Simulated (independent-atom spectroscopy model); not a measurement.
## X-ray reflectivity of SiO₂ / BN / SrTiO₃

Calculated: specular X-ray reflectivity by Parratt recursion with Névot-Croce roughness and Henke factors; no beam divergence or background; θ is the grazing angle of incidence, not 2θ. Photon energy 17479.3 eV; layers from the top.

```
 layer  density (g/cm³)  thickness (nm)  roughness of its top (nm)
  SiO₂             1.88            16.7                       0.77
    BN             1.94            15.8                       0.42
SrTiO₃             5.12       substrate                       0.42
```

```
θ (°)  log₁₀ R
 0.06     0.00
 0.07     0.00
 0.08     0.00
 0.09    -0.01
  0.1    -0.04
 0.11    -0.06
 0.12    -0.05
 0.13    -0.11
 0.14    -0.26
 0.15    -0.58
 0.16    -0.86
 0.17    -1.30
 0.18    -1.93
 0.19    -1.87
  0.2    -1.64
 0.21    -1.66
 0.22    -1.90
 0.23    -2.43
 0.24    -2.88
 0.25    -2.43
 0.26    -2.22
 0.27    -2.26
 0.28    -2.52
 0.29    -3.08
  0.3    -3.35
 0.31    -2.87
 0.32    -2.67
 0.33    -2.71
 0.34    -2.96
 0.35    -3.49
 0.36    -3.73
 0.37    -3.27
 0.38    -3.06
 0.39    -3.08
  0.4    -3.31
 0.41    -3.78
 0.42    -4.04
 0.43    -3.63
 0.44    -3.41
 0.45    -3.40
 0.46    -3.60
 0.47    -4.00
 0.48    -4.31
 0.49    -3.97
  0.5    -3.73
 0.51    -3.70
 0.52    -3.86
 0.53    -4.20
 0.54    -4.52
 0.55    -4.28
 0.56    -4.04
 0.57    -3.98
 0.58    -4.09
 0.59    -4.38
  0.6    -4.69
 0.61    -4.57
 0.62    -4.33
 0.63    -4.25
 0.64    -4.33
 0.65    -4.56
```

The reflectivity stays below one half from 0.15° on. Away from its ends the grid shows 8 minima deeper than 0.02 in log₁₀ R, and log₁₀ R is -4.6 at 0.65°.
